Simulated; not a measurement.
MgTe (zinc blende)

```
CELL_PARAMETERS angstrom
      0.00000     3.25437     3.25437
      3.25437     0.00000     3.25437
      3.25437     3.25437     0.00000
ATOMIC_POSITIONS crystal
  Mg 0.00000 0.00000 0.00000
  Te 0.25000 0.25000 0.25000
```

The slice is a {100} plane (indices of the conventional cell) through the point (0.250, 0.250, 0.250) (fractional), spanned by u = [100] and v = [0 1 -1] in vectors of this cell: u (4.60 Å) and v (4.60 Å, at 90° to u). It covers one period; positions are fractions (u, v).

The numbers are results of PBE (plane waves to 420 eV, PAW, scalar-relativistic), not measurements. k mesh 9×9×9. These are valence fields of a PAW run, semicore shells included where kept as valence: close to a nucleus they are smooth pseudo fields. MgTe was relaxed with its symmetry unable to fall. Spin-orbit coupling is left out, though Te is heavy. This structure of MgTe comes from the Materials Project and wasn't matched to a measured cell, so whether it has been observed is unchecked; the measured ambient cells at hand have space group No. 186.

Sketch the valence electron density on this plane as a map.


```
|999999886655554433332222222222333344555566889999|
|999988776655554433332222222222333344555566778899|
|888877665555444433332222222222333344445555667788|
|666666555544443333222222112222223333444455556666|
|555555554444443333222211111122223333444444555555|
|555555444444333322221111111111222233334444445555|
|444444443333332222111111111111112222333333444444|
|443333333333222211111100000011111122223333333333|
|333333332222221111110000000000111111222222333333|
|332222222222111111000000000000001111112222222222|
|222222222211111100000000000000000011111122222222|
|222222221111111100000000000000000011111111222222|
|222222222211111100000000000000000011111122222222|
|332222222222111111000000000000001111112222222222|
|333333332222221111110000000000111111222222333333|
|443333333333222211111100000011111122223333333333|
|444444443333332222111111111111112222333333444444|
|555555444444333322221111111111222233334444445555|
|555555554444443333222211111122223333444444555555|
|666666555544443333222222112222223333444455556666|
|888877665555444433332222222222333344445555667788|
|999988776655554433332222222222333344555566778899|
|999999886655554433332222222222333344555566889999|
|999999886655554444333322222233334444555566889999|
```
Scale: ten equal steps from -2.15 (start of '0') to 1.24 (end of '9'), in the order '0123456789'. Values: log₁₀ of the valence density in e/Å³. The map has 24 points along u (two characters each, u = 0 at the left) and 24 along v (v = 0 in the bottom row). The scale is logarithmic, as a density can span decades between atoms and voids.
